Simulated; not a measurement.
In plane-wave PAW PBE+D3(BJ), MoN₂ in the trigonal phase (R3m; Mo on 3a, N on 3a, N on 3a) relaxes to a = 2.983 Å, c = 13.344 Å. N on 3a has 3 nearest neighbours from 2.04 Å (trigonal pyramidal); N on 3a has 3 nearest neighbours from 2.04 Å (trigonal pyramidal). Its formation energy from the elements is 0.48 eV/atom, with no fitted shifts.

Electronic character: metallic (no gap). The magnetic state found is ferromagnetic. The net moment is 0.31 μB per atom.

The start of the workflow was typed in or built on a structure type; neither database checked (COD, Materials Project) lists it. Whether it is the stable phase at ambient conditions was not checked. The PBE+D3(BJ) relaxation kept the symmetry of its start; whether a distortion lowers the energy is not shown. The final state is ferromagnetic, the only order run, not a proven ground state. The cell computed holds one magnetic atom, so no antiferromagnetic order was within reach. Its formation energy is positive at this level, so the cell may be metastable or incomplete. No Hubbard U is applied. The references are the lowest solids computed at this level, not always the standard phases (solids in place of the gases). Spin–orbit coupling is left out wherever it is not named.

Potentials: the earlier of the program's two PAW sets.
